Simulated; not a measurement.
SiRu (CsCl type, space group No. 221) is relaxed with r²SCAN in a plane-wave PAW code. What lattice parameters of the conventional cell result?

a = 2.913 Å.

Is it a metal or does it have a gap at this level?

No gap at this level.

Space group Pm-3m (CsCl type). A made-up cell: these elements were put on the sites of a structure type; the Crystallography Open Database copy checked does not list it. Its standing as an ambient phase is unchecked. The cell was relaxed with r²SCAN under the symmetry of its start; whether a distortion lowers the energy is not shown. The run is not spin-polarised. Spin–orbit coupling is left out wherever it is not named.

Potentials: the later of the program's two PAW sets.
